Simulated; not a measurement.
Q: TaSi₂ in space group P6_422 (No. 181; Ta on 3c, Si on 6i) is relaxed with r²SCAN in a plane-wave PAW code. What lattice parameters of the conventional cell result?

A: a = 4.781 Å, c = 6.555 Å.

Q: Give the free coordinates with the occupied sites.

A: In one choice of origin and axes:

```csv
atom,site,symmetry,x,y,z
Ta,3c,222,0.5000,0.0000,0.0000
Si,6i,..2,0.1582,0.3164,0.0000
```

Q: Is it a metal or does it have a gap at this level?

A: No gap at this level.

The first step of the workflow began from a Materials Project structure, measured or hypothetical; the Crystallography Open Database files this formula in space group No. 181, but the cells were not matched. Its standing as an ambient phase is unchecked. The r²SCAN relaxation kept the symmetry of its start; its stability against distortions is not shown here. The run is not spin-polarised. Scalar-relativistic: spin–orbit coupling is off unless named, which matters more the heavier the elements.

Potentials: the earlier of the program's two PAW sets.
